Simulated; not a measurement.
Given:

MnSn2:
```yaml
crystal:
  lattice:
    - [-3.24947, 3.24947, 2.66427]
    - [3.24947, -3.24947, 2.66427]
    - [3.24947, 3.24947, -2.66427]
  atoms:
    - { symbol: Mn, position: [0.25000, 0.25000, 0.00000] }
    - { symbol: Mn, position: [0.75000, 0.75000, 0.00000] }
    - { symbol: Sn, position: [0.66441, 0.16441, 0.82882] }
    - { symbol: Sn, position: [0.16441, 0.33559, 0.50000] }
    - { symbol: Sn, position: [0.33559, 0.83559, 0.17118] }
    - { symbol: Sn, position: [0.83559, 0.66441, 0.50000] }
```
The run is spin-polarised.

This is the PBEsol-relaxed structure.

Q: All from plane-wave PAW PBEsol, unless another level is named. Predict the magnetic order.

A: ferromagnetic.

Space group I4/mcm. The workflow started from an entry of the Crystallography Open Database (COD). Whether it is the stable phase at ambient conditions was not checked. The PBEsol relaxation kept the symmetry of its start; its stability against distortions is not shown here. Spin order of the final state: ferromagnetic, chosen from 3 collinear starts compared on coarse meshes (ties went to the first, and starts can fall back to one state), not a proven ground state; in experiment MnSn2 is an antiferromagnet. Spin–orbit coupling is left out wherever it is not named.

Potentials: the later of the program's two PAW sets.
